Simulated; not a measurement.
CdNi₃N (anti-perovskite, Pm-3m), the unnamed program at the PBEsol level (PAW), all energies at zero smearing, with the estimated change up to a 700 eV cutoff added, with one set of potentials and settings (totals compare only within such a set). Cell of 5 atoms (1 Cd, 3 Ni, 1 N): -25978.212 eV.

| element | reference phase | E (eV/atom) |
|---|---|---|
| Cd | P6_3/mmc, 2 atoms in the cell | -8184.0667 |
| Ni | Fm-3m, 1 atoms in the cell, spin-polarised | -5804.9762 |
| N | P2_13, 8 atoms in the cell | -378.4882 |

Formation energy per atom, worked out: (-25978.212 − 1×(-8184.0667) − 3×(-5804.9762) − 1×(-378.4882))/5 = -0.146 eV/atom (-14 kJ per mol of atoms), at 0 K, without zero-point energy or fitted corrections.

The workflow started from an entry of the Crystallography Open Database (COD). Its standing as an ambient phase is unchecked. The PBEsol relaxation kept the symmetry of its start; its stability against distortions is not shown here. The workflow began spin-polarised and lost its moments. The references are the lowest solids computed at this level, not always the standard phases (solids in place of the gases).

Potentials: the later of the program's two PAW sets.
